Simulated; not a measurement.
The Lu–Be system

All numbers below come from DFT PBE, scalar-relativistic, plane waves, PAW. Settings: cutoff 420 eV, Γ-centred meshes spaced at most about 0.3 Å⁻¹, and about 0.25 Å⁻¹ or finer for metals (2π included), Gaussian smearing. No spin polarisation.

Energies over the elements count from the elements' standard structures at the same level, with no fitted energy shifts.

All energies are static (0 K, no zero-point motion).

Database cells and invented structures were relaxed alike (other known phases may be missing); the table has the lowest at each composition. Materials Project cells can be hypothetical.

| phase | lowest structure | reached from | V (Å³/atom) | ΔE_f (eV/atom) | above hull (eV/atom) | gap on mesh (eV) |
| --- | --- | --- | --- | --- | --- | --- |
| Lu5Be | F-43m (No. 216) | DyCu5 type (F-43m) | 27.5 | 0.594 | 0.626 | 0.00 |
| LuBe | Pm-3m (No. 221) | MgNi type (Pm-3m) | 18.3 | 0.058 | 0.154 | 0.00 |
| LuBe3 | P6_3/mmc (No. 194) | Co3Pt type (P6_3/mmc) | 13.7 | 0.028 | 0.171 | 0.00 |
| LuBe4 | Im-3m (No. 229) | NiHg4 type (Im-3m) | 21.5 | 1.793 | 1.945 | 0.00 |
| LuBe6 | Pm-3m (No. 221) | CaB6 type (Pm-3m) | 14.8 | 0.858 | 1.022 | 0.00 |
| LuBe13 | Fm-3c (No. 226) | a Materials Project cell | 9.2 | -0.177 | 0.000 | 0.00 |

On the hull of the phases computed: LuBe13.

LuBe in this cell would release 154 meV/atom by parting into 46.2 % Lu + 53.8 % LuBe13 (shares of atoms). LuBe3 in this cell would release 171 meV/atom by parting into 19.2 % Lu + 80.8 % LuBe13 (shares of atoms). Lu5Be in this cell would release 0.63 eV/atom by parting into 82.1 % Lu + 17.9 % LuBe13 (shares of atoms). Some structure types and database cells were kept out of the candidates from the start, so a known form may be missing.
